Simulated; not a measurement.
## Data sheet: SiO₂ (DFT)

SiO₂:
```xyz
6
Lattice="2.6244 0.0000 0.0000 -1.3122 2.2728 0.0000 0.0000 0.0000 11.6525" Properties=species:S:1:pos:R:3 pbc="T T T"
Si     0.0000     1.5152     2.9131
Si     1.3122     0.7576     8.7394
O      0.0000     1.5152     7.6520
O      1.3122     0.7576     1.8258
O      1.3122     0.7576     4.0005
O      0.0000     1.5152     9.8267
```

Space group P6_3/mmc (No. 194); conventional cell a = b = 2.6244 Å, c = 11.6525 Å, α = β = 90.00°, γ = 120.00°.

Method: DFT-PBE with PAW potentials. Structure relaxed to zero pressure with the same functional. Other levels are named where they apply.

**Cell and energy**

| Item | Value |
|---|---|
| Volume per atom | 11.58 Å³ |
| Density | 2.87 g/cm³ |
| Formation energy from the elements (no fitted shifts) | -1.69 eV/atom |

**Electronic structure**

| Quantity | Value |
|---|---|
| Band gap | 3.19 eV (indirect) |
| Valence-band maximum | on the K–Γ line, 5 % of the way from K |
| Conduction-band minimum | at Γ |
| Smallest direct gap on the standard path | 3.83 eV |
| Electron effective mass | 0.33 along x (mₑ) |
| HSE06 gap on the PBE cell | 4.97 eV |

A made-up cell: these elements were put on the sites of a structure type; the Crystallography Open Database files this formula in space group No. 194, but the cells were not matched. It is not the phase usual at ambient conditions (space group No. 92, 152, 154). Symmetry was held in the PBE relaxation; whether a distortion lowers the energy is not shown. The volume moved by 58 % from the start of the relaxation. A crystal of weakly bound layers computed without a dispersion correction: the cell and the soft elastic constants depend strongly on that. The references are the lowest solids computed at this level, not always the standard phases (solids in place of the gases).

Potentials: the later of the program's two PAW sets.
